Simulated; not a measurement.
With plane-wave PAW PBEsol, CaO in the CsCl type structure (Pm-3m) relaxes to a = 2.888 Å. Ca has 8 nearest neighbours from 2.50 Å (cubic); O has 8 nearest neighbours from 2.50 Å (cubic). Against the elements it lies at -2.55 eV/atom, with no fitted shifts.

It is gapped at this level: 2.69 eV (indirect). The valence maximum lies at M and the conduction minimum at Γ. The screened hybrid HSE06 puts the gap at 4.48 eV. The hole mass is 0.31, 1.8, 1.8 mₑ (principal values).

An equation-of-state fit gives a bulk modulus of 118 GPa. The relaxed-ion elastic constants in GPa are C11 = 381, C12 = -12.8, C44 = -8.0. Perturbation theory gives ε∞ = 4.58. Letting the ions move raises it to ε0 = 68.2. Born charges are Ca +2.55, O -2.55 e. The phonon dispersion is unstable, down to 136i cm⁻¹. Without the LO–TO term the highest mode at Γ lies at 135 cm⁻¹.

This is a known high-pressure phase of the composition, computed here at zero pressure and temperature. The cell was relaxed with PBEsol under the symmetry of its start. The references are the lowest solids computed at this level, not always the standard phases (solids in place of the gases).

Potentials: the earlier of the program's two PAW sets. The files were generated under PBE; for other functionals the program regenerates the frozen cores, and for LDA and PBEsol the local potential too.
